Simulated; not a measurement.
A: B$_{13}$C$_{2}$ (space group R-3m), a = 5.635 Å, b = 5.635 Å, c = 12.057 Å, α = 90.00°, β = 90.00°, γ = 120.00°
B: Cd2SnO4 (space group Pbam), a = 5.5712 Å, b = 9.9287 Å, c = 3.1994 Å, α = 90.00°, β = 90.00°, γ = 90.00°
C: LaFeAsO (space group P4/nmm), a = 3.966 Å, b = 3.966 Å, c = 8.476 Å, α = 90.00°, β = 90.00°, γ = 90.00°
D: Ca3GeO (space group Imma), a = 6.600 Å, b = 9.334 Å, c = 6.623 Å, α = 90.00°, β = 90.00°, γ = 90.00°

Scan: energy against volume (even scaling of the relaxed cell, symmetry kept). One method and one kind of scan serve all of them; meshes and ranges differ. All were relaxed with their symmetry unable to fall. At this level Ca3GeO has a gap of only about 0.03 eV. LaFeAsO is run without spin polarisation and with no Hubbard U. The relaxation of LaFeAsO began in P2_1/c and ended in this group. This structure of B13C2 comes from the Materials Project and wasn't matched to a measured cell, so whether it has been observed is unchecked. This structure of Ca3GeO comes from the Materials Project and wasn't matched to a measured cell, so whether it has been observed is unchecked.

**Question.** Order them by bulk modulus at fixed cell shape (fitted) (lowest first) at the level PBEsol (plane waves to 420 eV, PAW, scalar-relativistic).

**Answer.** D (62.5 GPa), C (106 GPa), B (150 GPa), A (229 GPa)

(A scan under strain: stresses follow from slopes of the energy per volume, elastic moduli from its curvatures.)
